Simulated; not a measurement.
How far is this CuTe from the hull?

The calculation used DFT PBE, scalar-relativistic, plane waves, PAW. All cells share a 420 eV cutoff and Γ-centred k meshes spaced at most about 0.3 Å⁻¹ (about 0.25 or finer for metals, 2π included). No spin polarisation.

Energies over the elements count from the elements' standard structures at the same level, with no fitted energy shifts.

These are static total energies at zero pressure. No dispersion correction is applied, so the spacing and binding between layers, chains or molecules are poorly described (Pmmn), and this can change margins and order among such cells. These runs have no spin–orbit coupling, which can matter for Te. The reference form of Te is held partly by dispersion forces, which this level lacks.

The competitors are the elements and 6 reference phases of this chemical system (from databases or known types: Cu2Te, Cu3Te, Cu3Te2, Cu7Te4, CuTe, CuTe2), relaxed at the same level; other known phases may be missing.

The candidate was reached from: Janus sheet of the As type. Only a and b repeat, and vacuum parts the sheet from its images along c.

```xyz
4
Lattice="3.8637 0.0000 0.0000 0.0000 4.9243 0.0000 0.0000 0.0000 29.2688" Properties=species:S:1:pos:R:3 pbc="T T F"
Cu    0.0000    0.4827    9.7255
Cu    1.9318    1.9794    9.7255
Te    0.0000    4.8999    7.2745
Te    1.9318    2.4865    7.2745
```

**Question.** Is it stable, and against what?

**Answer.** Not the lowest form: another structure of the same formula lies lower. Its formation energy is 0.680 eV/atom. The lowest competing phase at this composition is this:

```
phase    space group  source  share of atoms  ΔE_f (eV/atom)
 CuTe  Pmmn (No. 59)     COD          1.0000          -0.064
```

The candidate lies 0.74 eV/atom above this phase. The rivals are bulk phases, so the margin includes the cost of making a free sheet.
